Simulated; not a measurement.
Each is relaxed and computed with PBE (plane waves, PAW). Which is the only one with a gap?
(A) YSi2, fluorite
(B) CdF2, fluorite
(C) YGe2, fluorite
(D) NbSi2, fluorite

B, CdF2, fluorite. CdF2: gap 2.92 eV (indirect); YGe2: metal; NbSi2: metal; YSi2: metal. Constructed cells (a structure type filled with these elements, in neither database checked): YGe2, fluorite; NbSi2, fluorite; YSi2, fluorite. Unstable at this level: NbSi2, fluorite. All cells were relaxed under the symmetry of their starts (and spin orders); stability against distortions was not tested throughout. Rows with no word on spin ran without spin polarisation. Spin–orbit coupling is left out wherever it is not named.

Potentials: the later of the program's two PAW sets.
